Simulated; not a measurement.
VBiO4:
```yaml
crystal:
  lattice:
    - [3.80889, 2.72136, 0.00000]
    - [-3.80889, 2.72136, 0.00000]
    - [-2.93455, 0.00000, 4.34792]
  atoms:
    - { symbol: V, position: [0.36078, 0.36078, 0.00000] }
    - { symbol: Bi, position: [0.92460, 0.92460, 0.50000] }
    - { symbol: O, position: [0.06198, 0.32073, 0.66056] }
    - { symbol: O, position: [0.73459, 0.34741, 0.03631] }
    - { symbol: O, position: [0.34741, 0.73459, 0.96369] }
    - { symbol: O, position: [0.32073, 0.06198, 0.33944] }
```

Tensor components refer to the Cartesian frame of this cell.

Question: Give the high-frequency dielectric tensor and the Born effective charge tensors of the independent atoms from DFPT, plane-wave PAW PBEsol.

Answer: 
ε∞:
```
5.42  0.00  0.61
0.00  4.48  0.00
0.61  0.00  5.28
```
Z* of atom 1 (V), rows: field, columns: displacement, in e:
```
 4.32   0.00  -0.66
 0.00   3.62   0.00
 1.45   0.00   4.09
```
Z* of atom 2 (Bi), rows: field, columns: displacement, in e:
```
5.38  0.00  1.61
0.00  3.97  0.00
0.13  0.00  5.17
```
Z* of atom 3 (O), rows: field, columns: displacement, in e:
```
-1.79   1.09   0.38
 1.01  -2.20  -1.30
 0.59  -1.78  -2.78
```
Z* of atom 4 (O), rows: field, columns: displacement, in e:
```
-3.06  -1.24  -0.86
-1.17  -1.59   0.05
-1.38  -0.18  -1.85
```

Space group C2. The first step of the workflow began from a Materials Project structure, measured or hypothetical; the Crystallography Open Database copy checked does not list it. It is not the phase usual at ambient conditions (monoclinic scheelite). Symmetry was held in the PBEsol relaxation; whether a distortion lowers the energy is not shown. No spin polarisation was allowed. No Hubbard U is applied. Spin–orbit coupling is left out wherever it is not named.

Potentials: the later of the program's two PAW sets.
